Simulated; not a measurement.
Mg2CdSe3 and its competing phases

All numbers below come from DFT PBE, scalar-relativistic, plane waves, PAW. All cells share a 420 eV cutoff and Γ-centred k meshes spaced at most about 0.3 Å⁻¹ (2π included). No spin polarisation.

The zero of energy is the elements' standard structures at the same level; no fitted shifts are applied.

All energies are static (0 K, no zero-point motion). The reference form of Se is held partly by dispersion forces, which this level lacks.

The competitors are the elements and 15 reference phases of this chemical system (from databases or known types, among them CdSe, CdSe2, Mg15Cd, Mg2Cd, Mg3Cd, Mg5Cd, Mg5Se, Mg7Cd), relaxed at the same level; other known phases may be missing.

The candidate was reached from: Mg and Cd ordered on wurtzite sites.

```yaml
crystal:
  lattice:
    - [4.30085, 0.00000, 0.00000]
    - [-2.15042, 3.72464, 0.00000]
    - [0.00000, 0.00000, 20.87662]
  atoms:
    - { symbol: Mg, position: [0.66667, 0.33333, 0.16740] }
    - { symbol: Mg, position: [0.66667, 0.33333, 0.83026] }
    - { symbol: Mg, position: [0.33333, 0.66667, 0.33026] }
    - { symbol: Mg, position: [0.33333, 0.66667, 0.66740] }
    - { symbol: Cd, position: [0.66667, 0.33333, 0.50091] }
    - { symbol: Cd, position: [0.33333, 0.66667, 0.00092] }
    - { symbol: Se, position: [0.66667, 0.33333, 0.29195] }
    - { symbol: Se, position: [0.66667, 0.33333, 0.62939] }
    - { symbol: Se, position: [0.66667, 0.33333, 0.95509] }
    - { symbol: Se, position: [0.33333, 0.66667, 0.12939] }
    - { symbol: Se, position: [0.33333, 0.66667, 0.45509] }
    - { symbol: Se, position: [0.33333, 0.66667, 0.79195] }
```

The lowest competing mixture at this composition:

```json
{"phase": "CdSe", "space group": "F-43m (No. 216)", "source": "Materials Project", "share of atoms": "0.3333", "ΔE_f (eV/atom)": "-0.633"}
{"phase": "MgSe", "space group": "P6_3mc (No. 186)", "source": "Materials Project", "share of atoms": "0.6667", "ΔE_f (eV/atom)": "-1.261"}
```

**Question.** What are the hull's energy here, the candidate's formation energy and its margin?

**Answer.** The hull lies at -1.052 eV/atom, the weighted sum of the last column. The candidate has -1.047 eV/atom, which is level with it within the noise. The candidate matches no cell in the subsets of the Crystallography Open Database and the Materials Project at hand.
